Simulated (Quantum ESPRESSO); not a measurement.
```yaml
crystal:
  lattice:
    - [3.83922, -3.83929, 0.00000]
    - [3.83922, 3.83929, 0.00000]
    - [-0.00111, 0.00000, 5.42888]
  atoms:
    - { symbol: Rb, position: [0.00322, 0.00322, 0.00517] }
    - { symbol: Ca, position: [0.50149, 0.50149, 0.51334] }
    - { symbol: Cl, position: [0.00133, 0.50245, 0.51569] }
    - { symbol: Cl, position: [0.50245, 0.00133, 0.51569] }
    - { symbol: Cl, position: [0.49941, 0.49941, 0.01373] }
```
Geometry: a computed entry of the Materials Project; it was not checked against measured cells. It is RbCaCl3 in Cm; whether this form has been observed was not checked. Stability against distortions was not tested.

A lattice sum over point charges, one formal value an element (Rb +1, Ca +2, Cl -1), with no Sternheimer factor, costs far less than a self-consistent run. Taken along the main axis of each site's self-consistent tensor, it gives:

```json
[
 {"site": "Cl1 (atoms 3, 4)", "V along that axis, point charges (a.u.)": "0.040"},
 {"site": "Cl2 (atom 5)", "V along that axis, point charges (a.u.)": "0.040"}
]
```

Task: How do the values of the PAW reconstruction of the field gradient on a scalar-relativistic PBE ground state (a modified build of Quantum ESPRESSO, JTH datasets) compare?

Result: 
```
site  Vzz, PAW (a.u.)  PAW over point charges
----  ---------------  ----------------------
Cl1             0.384                     9.7
Cl2             0.384                     9.7
```
  Cores are frozen. Against all-electron runs on small test molecules, this scheme's |Vzz| missed by −3 to −9 % on Cl.
